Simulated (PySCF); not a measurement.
A molecule has these computed properties:

```
Quantity                                                                                          Result
---------------------------------------------------------------------------------------------  ---------
orbital gap (PBE/def2-TZVPD, PySCF; gas phase, geometry B3LYP-D3(BJ)/def2-TZVP)                  4.98 eV
highest occupied level (PBE0/def2-TZVPD, PySCF; gas phase, geometry B3LYP-D3(BJ)/def2-TZVP)    -15.97 eV
highest occupied level (r2SCAN/def2-TZVPD, PySCF; gas phase, geometry B3LYP-D3(BJ)/def2-TZVP)  -14.60 eV
orbital gap (PBE0/def2-TZVPD, PySCF; gas phase, geometry B3LYP-D3(BJ)/def2-TZVP)                 7.66 eV
highest occupied level (PBE/def2-TZVPD, PySCF; gas phase, geometry B3LYP-D3(BJ)/def2-TZVP)     -14.27 eV
orbital gap (r2SCAN/def2-TZVPD, PySCF; gas phase, geometry B3LYP-D3(BJ)/def2-TZVP)               5.88 eV
```

Q: To which candidate do these values belong?
A) CH3AlF2 (SMILES [CH3][Al]([F])[F])
B) H2AlO2+ (SMILES [OH][Al+][OH])
C) C2H5O+ (SMILES CC=[OH+])
D) HAlF2 (SMILES [F][AlH][F])

A: B, H2AlO2+ (SMILES [OH][Al+][OH]). The others differ: HAlF2 (SMILES [F][AlH][F]) has highest occupied level -10.19 eV (PBE0/def2-TZVPD, PySCF) and orbital gap 9.23 eV (PBE0/def2-TZVPD, PySCF); C2H5O+ (SMILES CC=[OH+]) has orbital gap 5.86 eV (PBE/def2-TZVPD, PySCF) and orbital gap 8.72 eV (PBE0/def2-TZVPD, PySCF); CH3AlF2 (SMILES [CH3][Al]([F])[F]) has highest occupied level -8.00 eV (PBE/def2-TZVPD, PySCF; gas phase, geometry B3LYP-D3(BJ)/def2-SVP) and highest occupied level -8.25 eV (r2SCAN/def2-TZVPD, PySCF; gas phase, geometry B3LYP-D3(BJ)/def2-SVP).
